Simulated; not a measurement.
**Screening candidate structures of Rb3NbS3**

Level of theory: DFT PBE, scalar-relativistic, plane waves, PAW. Each cell gets a short relaxation within its symmetry: 420 eV, a coarse mesh through Γ, smearing of 0.15 eV, at most 16 steps to 0.08 eV/Å and 0.8 GPa. No spin polarisation. Energies are free energies per atom, good to about 0.1 eV/atom between metallic cells, end volumes are rough, and groups of ends are read at 0.1 Å.

The candidates are structure types from databases with the species swapped and random cells on Wyckoff sites, with guessed sizes.

```tsv
#	made from	sites	V start (Å³/atom)
1	Ca3PCl3 cell (Pm-3m)	Rb 3d; Nb 1a; S 3c	31.6
2	random sites (P6/mmm)	Rb 3f; Nb 1a; S 2e, 1b	29.8
3	random sites (P-62m)	Rb 3f; Nb 1b; S 3g	36.6
4	Tl3SbS3 cell (R3m)	Rb 9b; Nb 3a; S 9b	31.6
5	random sites (Immm)	Rb 4h, 2a; Nb 2d; S 4i, 2c	33.5
6	Ca3BN3 cell (P4/mmm)	Rb 2h, 1a; Nb 1b; S 2g, 1c	28.7
7	random sites (P-4m2)	Rb 2g, 1a; Nb 1b; S 2g, 1d	31.0
8	random sites (Cmmm)	Rb 4k, 2b; Nb 2d; S 2c, 4i	33.8
9	Ce3GaBr3 cell (Pm-3m)	Rb 3c; Nb 1b; S 3d	31.2
10	random sites (P6mm)	Rb 3c; Nb 1a; S 3c	31.3
11	Zn3PBr3 cell (Pm)	Rb 1a, 1b, 1b; Nb 1b; S 1a, 1b, 1a	33.8
12	random sites (P6/mmm)	Rb 3f; Nb 1a; S 2c, 1b	29.9
13	random sites (R-3m)	Rb 9d; Nb 3a; S 9e	35.7
14	random sites (R-3m)	Rb 9e; Nb 3a; S 9d	37.0
15	random sites (Pm-3m)	Rb 3c; Nb 1a; S 3d	37.4
16	random sites (R-3m)	Rb 6c, 3a; Nb 3b; S 9d	35.1
17	random sites (R-3m)	Rb 3b, 6c; Nb 3a; S 9d	34.4
18	random sites (P-62m)	Rb 3g; Nb 1b; S 3f	31.0
19	random sites (Pm-3m)	Rb 3d; Nb 1b; S 3c	36.8
20	random sites (P-62m)	Rb 3f; Nb 1a; S 2c, 1b	35.5
21	random sites (Cmmm)	Rb 4l, 2a; Nb 2c; S 4e, 2d	34.8
```

Problem. Rank the ends, and say which starts fall together.

Solution. The lowest end has space group R3m (No. 160) and 35.6 Å³/atom; only candidate 4 reaches it. The lowest start before relaxing, candidate 4, is that one. 1 other end lies within 0.1 eV/atom of it, so the top isn't resolved yet.

| # | E start (eV/atom) | E end (eV/atom) | end group | V end (Å³/atom) | finished | same end as |
| --- | --- | --- | --- | --- | --- | --- |
| 4 | 0.35 | 0.00 | R3m | 35.6 | yes | - |
| 18 | 2.42 | 0.06 | P-62m | 28.9 | yes | - |
| 3 | 1.70 | 0.22 | P-62m | 61.3 | yes | - |
| 6 | 2.68 | 0.48 | P4/mmm | 37.8 | yes | - |
| 19 | 0.71 | 0.59 | Pm-3m | 30.0 | yes | - |
| 15 | 0.73 | 0.59 | Pm-3m | 30.1 | yes | 19 |
| 14 | 0.82 | 0.59 | R-3m | 29.4 | yes | 19 |
| 7 | 1.32 | 0.77 | P-4m2 | 38.8 | yes | - |
| 8 | 2.00 | 0.95 | Cmmm | 44.9 | yes | - |
| 11 | 2.76 | 1.05 | Pm | 38.1 | stopped early | - |
| 5 | 3.72 | 1.06 | Immm | 48.2 | yes | - |
| 21 | 1.91 | 1.08 | Cmmm | 42.2 | stopped early | - |
| 20 | 2.37 | 1.10 | P-62m | 58.9 | yes | - |
| 12 | 3.66 | 1.12 | P6/mmm | 65.1 | yes | - |
| 16 | 1.61 | 1.17 | R-3m | 25.8 | yes | - |
| 17 | 1.53 | 1.18 | R-3m | 31.6 | yes | - |
| 2 | 3.70 | 1.21 | P6/mmm | 69.8 | yes | - |
| 13 | 2.09 | 1.44 | R-3m | 27.2 | yes | - |
| 10 | 2.50 | 1.47 | P6/mmm | 27.9 | yes | - |
| 1 | 2.16 | 2.10 | Pm-3m | 37.3 | yes | - |
| 9 | 2.17 | 2.11 | Pm-3m | 37.2 | yes | 1 |

Energies count from the lowest end; groups are read at 0.1 Å. Cells stopped early, at the step cap or the time limit, are upper bounds. Ends are matched loosely, so a merged end can be a slightly distorted copy, and ends listed apart can be strained forms of one structure.

The runs shown took about 15 CPU minutes on AMD EPYC 7R43 64-Core Processor (Zen 3), a shared host. Some candidate types were left out of the draw beforehand, so a known form may be missing.
